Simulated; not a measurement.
Data:

MnF₂:
```yaml
crystal:
  lattice:
    - [3.49043, -3.49043, 0.00000]
    - [3.49043, 3.49043, 0.00000]
    - [0.00000, 0.00000, 3.32089]
  atoms:
    - { symbol: Mn, position: [0.50000, 0.50000, 0.50000] }
    - { symbol: Mn, position: [0.00000, 0.00000, 0.00000] }
    - { symbol: F, position: [0.69651, 0.30349, 0.00000] }
    - { symbol: F, position: [0.30349, 0.69651, 0.00000] }
    - { symbol: F, position: [0.19651, 0.19651, 0.50000] }
    - { symbol: F, position: [0.80349, 0.80349, 0.50000] }
```

This is the PBE-relaxed structure. The run started spin-polarised and ended antiferromagnetic, with the two Mn moments opposite.

Q: All from the unnamed program at the PBE level (PAW), unless another level is named. Predict the smallest direct gap on the standard path.

A: 2.29 eV.

Q: Next, the valence-band maximum?

A: at S, where the band is almost flat along one direction in the ab plane.

Q: Give the weight of the valence-edge state by species (Voronoi cells).

A: Mn 76 %, F 24 %.

Q: Predict the weight of the conduction-edge state by species (Voronoi cells).

A: F 66 %, Mn 34 %.

Q: Next, the conduction-band minimum?

A: at Γ.

Space group P4_2/mnm (rutile). The cell was relaxed with PBE under the symmetry of its start, as lowered by the spin order. Magnetic state: antiferromagnetic, chosen from 5 collinear starts compared on coarse meshes (ties went to the first, and starts can fall back to one state), not a proven ground state. No Hubbard U is applied. Point labels and valley counts follow the cell and symmetry of the run, lower than the named group.

Potentials: the later of the program's two PAW sets.
